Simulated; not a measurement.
NbSi₂:
Space group P6₄22 (No. 181); a = b = 4.8129 Å, c = 6.6125 Å, α = β = 90.00°, γ = 120.00°

```tsv
atom	site	symmetry	x	y	z
Si	6i	..2	0.1591	0.3182	0.0000
Nb	3c	222	0.5000	0.0000	0.0000
```

Relaxed at zero pressure with the unnamed program at the PBE level (PAW).

### Question
The volume is lowered by 6 % and shape and atoms relax at that volume. What pressure results, and how do the axes share the change?

### Answer
12.3 GPa; a -2.3 %, b -2.3 %, c -1.6 %; the energy rises by 32 meV/atom.

### Question
Give the new structure.

### Answer

Space group P6₄22 (No. 181); a = b = 4.705 Å, c = 6.505 Å, α = β = 90.00°, γ = 120.00°

```tsv
atom	site	symmetry	x	y	z
Si	6i	..2	0.1594	0.3189	0.0000
Nb	3c	222	0.5000	0.0000	0.0000
```

The phase is kept; no other phase was compared at this pressure.

Space group P6_422. The workflow started from an entry of the Crystallography Open Database (COD), which files this formula under 2 space groups. Its standing as an ambient phase is unchecked. Symmetry was held in the PBE relaxation; whether a distortion lowers the energy is not shown. No spin polarisation was allowed.

Potentials: the later of the program's two PAW sets.
